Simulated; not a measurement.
**Computed properties of TiC**

TiC:
```xyz
4
Lattice="3.6049 0.0000 0.0000 -1.8024 3.1219 0.0000 0.0000 0.0000 4.2851" Properties=species:S:1:pos:R:3 pbc="T T T"
Ti     0.0000     2.0813     1.0713
Ti     1.8024     1.0406     3.2138
C      0.0000     2.0813     3.2138
C      1.8024     1.0406     1.0713
```

Space group P6_3/mmc (No. 194); conventional cell a = b = 3.6049 Å, c = 4.2851 Å, α = β = 90.00°, γ = 120.00°.

Method: r²SCAN (plane waves, PAW). The cell and atoms are relaxed at this level. Other levels are named where they apply.

Cell and energy:

Volume per atom: 12.06 Å³
Density: 4.12 g/cm³
Formation energy from the elements (no fitted shifts): -0.74 eV/atom

Electronic structure:

Electronic character: metallic (no gap)
Density of states at the Fermi level: 0.10 states/eV per atom (mean over ±0.08 eV)

Mechanics:

Bulk modulus (Birch–Murnaghan fit): 203 GPa
Pressure derivative B′: 3.9
Elastic constants (relaxed ions, GPa): C11 = 271, C12 = 208, C13 = 96.5, C33 = 524, C44 = 156
Mechanical stability: stable (all eigenvalues of C positive)
Hill bulk and shear moduli: 206 and 86.9 GPa
Young's modulus: 228 GPa
Poisson's ratio: 0.31
Debye temperature from the elastic constants: 667 K

Charges:

- Bader charges = Ti +1.81, C -1.81 e

The start of the workflow was typed in or built on a structure type; neither database checked (COD, Materials Project) lists it. It is not the phase usual at ambient conditions (space group No. 225). The r²SCAN relaxation kept the symmetry of its start; its stability against distortions is not shown here. The run is not spin-polarised. The volume moved by -16 % from the start of the relaxation. As this level gives no gap, shear constants depend on the k-mesh and smearing (Fermi–Dirac, 0.1 eV here). The references are the lowest solids computed at this level, not always the standard phases.

Potentials: the later of the program's two PAW sets.
